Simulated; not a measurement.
Input file for the program:

Input:
```yaml
crystal:
  lattice:
    - [-2.1099875376, 2.1099875376, 2.1099875376]
    - [2.1099875376, -2.1099875376, 2.1099875376]
    - [2.1099875376, 2.1099875376, -2.1099875376]
  atoms:
    - { symbol: Na, position: [0.0, 0.0, 0.0] }
kpoints:
  mp_grid: { grid: [14, 14, 14] }
  band_path:
    path:
      - [[0.0, 0.0, 0.0], [0.5, -0.5, 0.5], [0.0, 0.0, 0.5], [0.0, 0.0, 0.0], [0.25, 0.25, 0.25], [0.5, -0.5, 0.5]]  # Γ-H-N-Γ-P-H
      - [[0.25, 0.25, 0.25], [0.0, 0.0, 0.5]]  # P-N
    npoints: 18
hamiltonian:
  xc: r2scan
  dispersion: d4
  pseudopotentials: { kind: paw }
scf:
  n_extra_bands: 8
  convergence: { dr2_threshold: 0.0000000001 }
  occupations: { method: gaussian, width: 0.1 }
checkpoint: { write: metal.run }
output:
  forces: true
  stress: true
  eigenvalues: true
  cutoff_correction: 700 eV
  dos:
    e_range: [-15.0, 12.0]
    de: 0.05
    nscf_kmesh: { grid: [21, 21, 21] }
    projected: { site_lists: { cell: [Na] } }
```

Output (shortened):

```
Pseudopotential: Na, paw, valence charge 9
Functional definition: r2SCAN
Crystal: 1 atoms, lattice volume = 37.575 Å³
Basis set: ecut = 500 eV, 959 PW (Γ), exchange–correlation on 108×108×108 points (64 copies of the dense FFT grid, shifted against one another)
Bands: 13, of which v1, the nominal top of the filled ones, is band 5 counted from 1 (4 counted from 0)
Symmetry: 48 space group operations
Space group: Im-3m (ITA 229), of the structure as read, at distance tolerance 3.3e-5 Å
k-points: 104 of 2744
SCF iter   1: F=—  HF=-1488.624781 eV  |F-HF|=—  |Δ(HF+E_count)|=         —  Δρ=7.17e-3  dr2=8.57e-3  dr2_τ=1.19e-4  ethr=1.77e-3  ⟨swp⟩=5.3  Hψ=7820  notcnv=0  defer=106
preconditioner: auto → Kerker (q_TF=auto, 2.150 Å⁻¹)
SCF iter   2: F=—  HF=-1488.619635 eV  |F-HF|=—  |Δ(HF+E_count)|=   5.15e-3  Δρ=2.38e-3  dr2=1.11e-3  dr2_τ=3.04e-4  ethr=9.52e-5  ⟨swp⟩=2.4  Hψ=3182  notcnv=0  defer=285
SCF iter   3: F=—  HF=-1488.619852 eV  |F-HF|=—  |Δ(HF+E_count)|=   2.17e-4  Δρ=6.23e-4  dr2=8.02e-5  dr2_τ=1.84e-5  ethr=1.23e-5  ⟨swp⟩=2.0  Hψ=1529  notcnv=0  defer=285
SCF iter   4: F=—  HF=-1488.619984 eV  |F-HF|=—  |Δ(HF+E_count)|=   1.32e-4  Δρ=7.12e-5  dr2=1.96e-6  dr2_τ=2.62e-7  ethr=8.91e-7  ⟨swp⟩=2.0  Hψ=1272  notcnv=0  defer=285
SCF iter   5: F=—  HF=-1488.619987 eV  |F-HF|=—  |Δ(HF+E_count)|=   2.79e-6  Δρ=2.05e-5  dr2=2.70e-7  dr2_τ=2.46e-8  ethr=2.18e-8  ⟨swp⟩=1.5  Hψ=1117  notcnv=0  defer=285
SCF iter   6: F=—  HF=-1488.619986 eV  |F-HF|=—  |Δ(HF+E_count)|=   8.01e-7  Δρ=5.19e-6  dr2=6.45e-9  dr2_τ=1.00e-9  ethr=3.00e-9  ⟨swp⟩=2.4  Hψ=1407  notcnv=0  defer=285
SCF iter   7: F=—  HF=-1488.619986 eV  |F-HF|=—  |Δ(HF+E_count)|=   8.59e-9  Δρ=8.59e-7  dr2=1.47e-10  dr2_τ=1.79e-11  ethr=7.17e-11  ⟨swp⟩=2.5  Hψ=1532  notcnv=0  defer=285
SCF iter   8: F=-1488.619986 eV  HF=-1488.619986 eV  |F-HF|=4.55e-13  |Δ(HF+E_count)|=  3.71e-10  Δρ=1.10e-7  dr2=3.44e-12  dr2_τ=4.05e-13  ethr=1.11e-12  ⟨swp⟩=7.6  Hψ=5100  notcnv=0
SCF 1 converged in 8 iterations: F = -1488.619986 eV  dr2 = 3.44e-12
NSCF: frozen V_eff on 110 k-points
NSCF: frozen V_eff on 286 k-points
SCF converged after 8 iterations
Free energy (F): -1488.619986 eV
Harris-Foulkes:  -1488.619986 eV  (|F-HF|=4.55e-13)
Internal energy: -1488.617008 eV  (E = F + TS)
E sigma→0 (E₀):  -1488.618497 eV
Entropy (-TS):   -0.002977 eV (-2.977 meV/atom)
Estimated correction to a cutoff of 700 eV: -0.000487 eV
Fermi energy:    1.675176 eV
--- Per-component energies (eV) ---
  E_band       = -252.697392
  E_kinetic    = 120.115179
  E_local      = -1449.540151  (includes V_loc(G=0)·N_el)
  E_nonlocal   = 115.899010
  E_hartree    = 531.348574
  E_xc         = -35.728039
  E_vxc        = -53.768713  (∫ρ·V_xc dr)
  E_paw        = -267.751622  (= ΣΔE_a)
  E_vpaw       = -52.944254  (= ΣTr[D̂ρ^β])
  E_aug_tail   = -0.000001  (compensation charges beyond the density's cutoff)
  E_vtau       = 4.844364  (kinetic-family band-sum trace: ∫τ·v_τ [+ j·A + Jᵃ·Aᵃ] dr)
  E_ewald      = -502.929202
  E_disp       = -0.004490  (pairwise vdW)
  E_core_change = -0.026267  (= ΣΔE_core)
  E_smearing   = -0.002977  (= −TS)
  E_closure    = 0.000000  (closes the sum)
  Σ components = -1488.619986   (vs F -1488.619986, Δ=0.00e0)
  [band-id]    e_kinetic+e_local+e_nonlocal+2·e_hartree+e_vxc+e_vpaw+e_augmentation_tail+e_vtau = -252.697418   (vs E_band -252.697392, Δ=-2.55e-5)
--- Forces (eV/Å), atoms counted from 1 ---
  atom   1  Na     0.00000000     0.00000000     0.00000000
  max |Σ_I F_I| component: 0.0 eV/Å
--- Stress (GPa, compression-positive) ---
        0.000146       0.000000       0.000000
        0.000000       0.000146       0.000000
        0.000000       0.000000       0.000146
  P = ⅓ Tr σ = 0.0001 GPa (0.001 kbar)
--- Band table (eV; the first three rows and the last of 104) ---
  k-point 0: bands = ["-53.8241", "-24.2179", "-24.2179", "-24.2179", "-1.7667", "14.2330", "14.2330", "14.2330", "15.3712", "15.3712", "15.8711", "15.8711", "15.8711"]
  k-point 1: bands = ["-53.8240", "-24.2197", "-24.2185", "-24.2179", "-1.6714", "12.9830", "13.6030", "13.9120", "14.5875", "14.7886", "16.3435", "16.5162", "16.6870"]
  k-point 2: bands = ["-53.8238", "-24.2245", "-24.2201", "-24.2179", "-1.3865", "10.9882", "12.6857", "13.3117", "13.7068", "14.5330", "16.5647", "16.6319", "18.1620"]
  k-point 103: bands = ["-53.8208", "-24.2430", "-24.2430", "-24.2430", "6.4445", "6.4445", "6.9608", "6.9608", "6.9608", "10.5175", "22.5787", "22.5787", "22.5787"]
```

Cost: about 15 core-seconds (a rough figure) on shared cores.

The cell was relaxed with r²SCAN+D4 under the symmetry of its start. The pairwise dispersion correction was not fitted to metals.

Potentials: the later of the program's two PAW sets.

The program is a plane-wave DFT code.
